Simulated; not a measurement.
**Is this LaCl2 stable against decomposition?**

Level of theory: DFT PBE, scalar-relativistic, plane waves, PAW. All cells share a 420 eV cutoff and Γ-centred k meshes spaced at most about 0.3 Å⁻¹ (about 0.25 or finer for metals, 2π included). No spin polarisation.

Energies over the elements count from the elements' standard structures at the same level (Cl₂ as a molecule), with no fitted energy shifts.

All energies are static (0 K, no zero-point motion).

The competitors are the elements and 2 reference phases of this chemical system (from databases or known types: LaCl, LaCl3), relaxed at the same level; other known phases may be missing.

The candidate was reached from: a relaxed cell, shaken at random and relaxed again.

Space group P2_1/c (No. 14). a = 5.060 Å, b = 9.629 Å, c = 6.150 Å, α = 90.00°, β = 90.32°, γ = 90.00°
```csv
atom,site,symmetry,x,y,z
La,4e,1,0.7529,0.4040,0.6727
Cl,4e,1,0.2497,0.5812,0.8249
Cl,4e,1,0.2510,0.3141,0.4845
```

Question: Into what would it decompose?

Answer: Its formation energy is -2.070 eV/atom. The lowest competing mixture at this composition is this:

| phase | space group | source | share of atoms | ΔE_f (eV/atom) |
| --- | --- | --- | --- | --- |
| La | - | element | 0.1111 | 0.000 |
| LaCl3 | P6_3/m (No. 176) | Materials Project | 0.8889 | -2.461 |

The mixture lies at -2.188 eV/atom, and the candidate lies 118 meV/atom above it. The candidate matches no cell in the subsets of the Crystallography Open Database and the Materials Project at hand. It is metastable at best. Whether it is a true minimum wasn't tested by phonons.
